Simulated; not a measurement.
## Trial inputs on In₃Cu

All trials start from this input:

```yaml
crystal:
  lattice:
    - [4.482767, 0.0, 0.0]
    - [0.0, 4.482767, 0.0]
    - [0.0, 0.0, 4.482767]
  atoms:
    - { symbol: In, position: [0.0, 0.5, 0.5] }
    - { symbol: In, position: [0.5, 0.0, 0.5] }
    - { symbol: In, position: [0.5, 0.5, 0.0] }
    - { symbol: Cu, position: [0.0, 0.0, 0.0] }
basis:
  ecutwfc: 420
kpoints:
  mp_grid: { grid: [4, 4, 4] }
hamiltonian:
  xc: pbe
scf:
  occupations: { method: gaussian, width: 0.1 }
output:
  forces: true
  stress: true
  eigenvalues: true
```

Command:

```bash
dft run input.yaml --threads 1 --pin off --max-ram 1331MiB --backend cpu --events-out ev --progress --plain --runs-dir out
```

The run converges in 7 SCF iterations on 10 irreducible k-points: pressure 1.09 GPa, no gap.

The inputs are trials, many of them unsound on purpose. Their numbers show the effect of the settings and aren't properties of the material. Each trial's input is given as a difference from the reference's; energies are extrapolated to zero smearing where there is one, and pressure is positive in compression. Charged cells sit in a uniform background, and their pressures hang on that convention.

Question: Trial 1 (volume scaled):

```diff
 crystal:
   lattice:
-    - [4.482767, 0.0, 0.0]
-    - [0.0, 4.482767, 0.0]
-    - [0.0, 0.0, 4.482767]
+    - [4.3614681927, 0.0, 0.0]
+    - [0.0, 4.3614681927, 0.0]
+    - [0.0, 0.0, 4.3614681927]
 scf:
-  occupations: { method: gaussian, width: 0.1 }
+  occupations: { method: methfessel_paxton }
```

How does this run end?

Answer: The run converges in 7 SCF iterations on 10 irreducible k-points: energy 39.7 meV per atom above the reference, pressure 6.29 GPa, no gap.

Question: Trial 2 (origin moved):

```diff
 crystal:
   atoms:
-    - { symbol: In, position: [0.0, 0.5, 0.5] }
-    - { symbol: In, position: [0.5, 0.0, 0.5] }
-    - { symbol: In, position: [0.5, 0.5, 0.0] }
-    - { symbol: Cu, position: [0.0, 0.0, 0.0] }
+    - { symbol: In, position: [0.478, 1.207, 1.256] }
+    - { symbol: In, position: [0.978, 0.707, 1.256] }
+    - { symbol: In, position: [0.978, 1.207, 0.756] }
+    - { symbol: Cu, position: [0.478, 0.707, 0.756] }
+  symmetry: { tolerance: 0.001 }
+total_charge: -0.1
 basis:
-  ecutwfc: 420
+  ecutwfc: 330
+  xc_grid: 1
 kpoints:
-  mp_grid: { grid: [4, 4, 4] }
+  mp_grid: { grid: [2, 2, 2] }
 hamiltonian:
-  xc: pbe
+  xc: blyp
+  dispersion: d3bj
 scf:
-  occupations: { method: gaussian, width: 0.1 }
+  occupations: { method: tetrahedron }
+  max_iter: 80
+  convergence: { dr2_threshold: "1e-7 eV" }
```

What happens?

Answer: The run converges in 10 SCF iterations on 4 irreducible k-points: pressure 3.19 GPa (with the neutralising background of the charged cell), no gap. It warns that the printed bands weren't solved further after the SCF; that the cutoff lies under the recommended one, 420 eV for these potentials; that the SCF threshold is loose for the stress; that forces and stress under tetrahedra may miss the energy's slope.

Question: Trial 3:

```diff
 crystal:
   lattice:
-    - [4.482767, 0.0, 0.0]
-    - [0.0, 4.482767, 0.0]
-    - [0.0, 0.0, 4.482767]
+    - [4.3184245796, 0.0, 0.0]
+    - [0.0, 4.3184245796, 0.0]
+    - [0.0, 0.0, 4.3184245796]
 basis:
-  ecutwfc: 420
+  ecutwfc: 40
+  xc_grid: 4
 kpoints:
-  mp_grid: { grid: [4, 4, 4] }
+  mp_grid: { kspacing: 0.54 }
 hamiltonian:
-  xc: pbe
+  xc: rpbe
+  hubbard:
+    sites: [{ species: In, l: d, u: 6.9, j: 0.55 }]
+    projectors: atomic
 scf:
+  n_extra_bands: 5
+  max_iter: 20
```

What happens?

Answer: The program refuses the input:

```text
Error: inconsistent input (scf.n_extra_bands, basis.ecutwfc, kpoints): n_bands = 34 exceeds the smallest per-k basis n_pw = 33 (k-point 0, counted from 0 among those solved) — raise basis.ecutwfc or lower scf.n_extra_bands
```

Next try, with these keys changed back:

```diff
 basis:
-  ecutwfc: 40
+  ecutwfc: 420
```

The run converges in 11 SCF iterations on 4 irreducible k-points: pressure 9.12 GPa, no gap. It warns that the count of filled bands differs between k-points. Under a U the state reached may not be the lowest.

Question: Trial 4:

```diff
+total_charge: 0.5
 basis:
-  ecutwfc: 420
+  ecutwfc: 180
 scf:
-  occupations: { method: gaussian, width: 0.1 }
+  occupations: { method: fermi_dirac, width: 0.014 }
+  n_extra_bands: 8
+  max_iter: 98
+relax:
+  adjacent_minimum: "off"
+  f_tol: 0.02
+elastic: {}
```

What does the program give?

Answer: The program refuses the input:

```text
Error: YAML parse error: relax, elastic: an input makes one kind of run: give each of these sections an input of its own (the manual's quickstart, § A run on a saved structure, says how one follows another)
```

Next try, with these keys changed back:

```diff
-relax:
-  adjacent_minimum: "off"
-  f_tol: 0.02
-elastic: {}
```

The run converges in 8 SCF iterations on 10 irreducible k-points: pressure 6.88 GPa (with the neutralising background of the charged cell) (unreliable at so low a cutoff), no gap. It warns that the cutoff lies under the recommended one, 420 eV for these potentials.

Question: Trial 5:

```diff
 basis:
-  ecutwfc: 420
+  ecutwfc: 500
 kpoints:
-  mp_grid: { grid: [4, 4, 4] }
+  mp_grid: { kspacing: 0.86 }
 hamiltonian:
-  xc: pbe
+  xc: r2scan
+dielectric:
+  field_mesh: kpoints
```

How does this run end?

Answer: The program refuses the input:

```text
Error: dielectric: with output.stress: true / relax.cell: / md.ensemble: npt_langevin / elastic: — a dielectric run assembles no stress — the request is not carried onto its reference SCF, so the run would end without the tensor the deck asked for; drop the stress request and compute the stress in a separate scf run of the same crystal
```

Next try, with these keys changed back:

```diff
-dielectric:
-  field_mesh: kpoints
```

The run converges in 8 SCF iterations on 4 irreducible k-points: pressure 2.83 GPa, no gap.

Question: Trial 6:

```diff
 basis:
-  ecutwfc: 420
+  ecutwfc: 60
 scf:
-  occupations: { method: gaussian, width: 0.1 }
+  occupations: { method: gaussian }
+  mixing: { algorithm: msr1, beta: 0.11 }
+  max_iter: 67
```

How does this run end?

Answer: The run converges in 13 SCF iterations on 10 irreducible k-points: energy 800 eV per atom above the reference, pressure -353 GPa (unreliable at so low a cutoff), no gap. It warns that the cutoff lies under the recommended one, 420 eV for these potentials.